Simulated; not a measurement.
Al (space group P6_3/mmc)

```
Al
1.0
    2.82938     0.00000     0.00000
   -1.41469     2.45032     0.00000
    0.00000     0.00000     9.36910
Al
4
Direct
  0.00000   0.00000   0.00000
  0.00000   0.00000   0.50000
  0.33333   0.66667   0.25000
  0.66667   0.33333   0.75000
```

Grid over V/V₀ and (c/a)/(c/a)₀, subscript 0 meaning the relaxed cell; the conventional c axis lies along z; no internal relaxation.

Method: PBEsol (plane waves to 420 eV, PAW, scalar-relativistic). k mesh 19×19×5 (Γ-centred), Fermi-Dirac smearing 0.05 eV. E stands for the smeared free energy. Compression counts positive. With partly filled bands, the response to shear is sensitive to the k mesh, so small differences along c/a are uncertain. Al was relaxed with its symmetry unable to fall. This structure of Al comes from the Materials Project and wasn't matched to a measured cell, so whether it has been observed is unchecked; the measured ambient cells at hand have space group No. 225. The zero of ΔE is the relaxed starting cell.

ΔE (meV/atom), with V/V₀ across and (c/a)/(c/a)₀ down:

| (c/a)/(c/a)₀ \ V/V₀ | 0.960 | 0.973 | 0.987 | 1.000 | 1.013 | 1.027 | 1.040 |
|---|---|---|---|---|---|---|---|
| 0.920 | 22 | 17 | 14 | 12 | 13 | 14 | 17 |
| 0.947 | 12 | 8 | 5 | 4 | 5 | 6 | 9 |
| 0.973 | 7 | 3 | 1 | 0 | 1 | 3 | 7 |
| 1.000 | 7 | 3 | 1 | 0 | 1 | 3 | 6 |
| 1.027 | 10 | 6 | 3 | 2 | 2 | 4 | 7 |
| 1.053 | 17 | 12 | 9 | 8 | 8 | 9 | 12 |
| 1.080 | 29 | 23 | 20 | 18 | 17 | 18 | 20 |

σzz (GPa), with V/V₀ across and (c/a)/(c/a)₀ down:

```
(c/a)/(c/a)₀ \ V/V₀  0.960  0.973  0.987  1.000  1.013  1.027  1.040
-------------------  -----  -----  -----  -----  -----  -----  -----
0.920                  8.7    7.1    5.6    4.2    2.9    1.7    0.6
0.947                  6.3    4.9    3.5    2.2    1.0   -0.1   -1.1
0.973                  4.1    2.8    1.5    0.3   -0.7   -1.8   -2.7
1.000                  3.4    2.2    1.1    0.0   -1.0   -1.9   -2.8
1.027                  1.8    0.7   -0.4   -1.4   -2.3   -3.2   -4.0
1.053                  0.5   -0.5   -1.5   -2.4   -3.2   -4.0   -4.7
1.080                 -1.2   -2.1   -3.0   -3.8   -4.6   -5.3   -5.9
```

What the scan shows:

Lowest place on the grid: V/V₀ = 1.000, (c/a)/(c/a)₀ = 1.000 (0 meV/atom)
Highest place on the grid: V/V₀ = 0.960, (c/a)/(c/a)₀ = 1.080 (29 meV/atom)

(A scan under strain: stresses follow from slopes of the energy per volume, elastic moduli from its curvatures.)
